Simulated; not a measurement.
An input:

Input:
```yaml
crystal:
  lattice:
    - [1.5547240963, -5.5436074633, 0.0]
    - [1.5547240963, 5.5436074633, 0.0]
    - [0.0, 0.0, 4.9301113756]
  atoms:
    - { symbol: Mo, position: [0.906711485, 0.093288515, 0.4978721645] }
    - { symbol: Mo, position: [0.093288515, 0.906711485, 0.9978721645] }
    - { symbol: P, position: [0.5698661892, 0.4301338108, 0.379752779] }
    - { symbol: P, position: [0.4301338108, 0.5698661892, 0.879752779] }
    - { symbol: P, position: [0.2969217812, 0.7030782188, 0.1973850565] }
    - { symbol: P, position: [0.7030782188, 0.2969217812, 0.6973850565] }
kpoints:
  mp_grid: { grid: [14, 14, 8] }
basis: { xc_grid: 2 }
hamiltonian:
  xc: lda
  pseudopotentials: { kind: paw }
scf:
  occupations: { method: gaussian, width: 0.05 }
relax:
  f_tol: 0.002
  max_steps: 60
  cell: { stress_tol: 0.015 }
output: { eigenvalues: true }
```

Problem. How many symmetry operations and irreducible k-points will the run report?

Solution. 4 operations, 285 of 1568 k-points.

Problem. With a cutoff of 420 eV, how many plane waves at Γ?

Solution. 1651.

It took about 5 core-minutes (a rough figure) on shared server cores.

Space group Cmc2_1. The first step of the workflow began from a Materials Project structure, measured or hypothetical; the Crystallography Open Database copy checked does not list it. Whether it is the stable phase at ambient conditions was not checked. The LDA relaxation kept the symmetry of its start; whether a distortion lowers the energy is not shown. The run is not spin-polarised.

Potentials: the later of the program's two PAW sets.

The program is a plane-wave DFT code.
